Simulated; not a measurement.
Al₂Ru in space group Fddd (No. 70; Al on 16f, Ru on 8b) at seven volumes, DFT-LDA with PAW potentials, shape and atoms relaxed at each. One row is withheld.

```json
[
 {"V (Å³/atom)": "12.183", "P (GPa)": "21.75"},
 {"V (Å³/atom)": "12.584", "P (GPa)": "13.30"},
 {"V (Å³/atom)": "12.986", "P (GPa)": "6.11"},
 {"V (Å³/atom)": "13.387", "P (GPa)": "0.00"},
 {"V (Å³/atom)": "13.789", "P (GPa)": "?"},
 {"V (Å³/atom)": "14.191", "P (GPa)": "-9.61"},
 {"V (Å³/atom)": "14.592", "P (GPa)": "-13.34"}
]
```

Problem. Fit the shown pressures and predict the withheld one.

Solution. P = (3/2)B₀(x^(7/2) − x^(5/2))[1 + (3/4)(B′ − 4)(x − 1)] with x = (V₀/V)^(2/3). Least squares on the six rows gives V₀ = 13.388 Å³/atom, B₀ = 187 GPa, B′ = 4.41. At V = 13.789, x = 0.9805 and P = -5.17 GPa. The run itself gave -5.20 GPa.

The workflow started from a Materials Project entry (that database holds measured and hypothetical structures alike); the Crystallography Open Database copy checked does not list it. Whether it is the stable phase at ambient conditions was not checked. The LDA relaxation kept the symmetry of its start; phonons on a q-mesh show no instability. The run is not spin-polarised.

Potentials: the later of the program's two PAW sets.
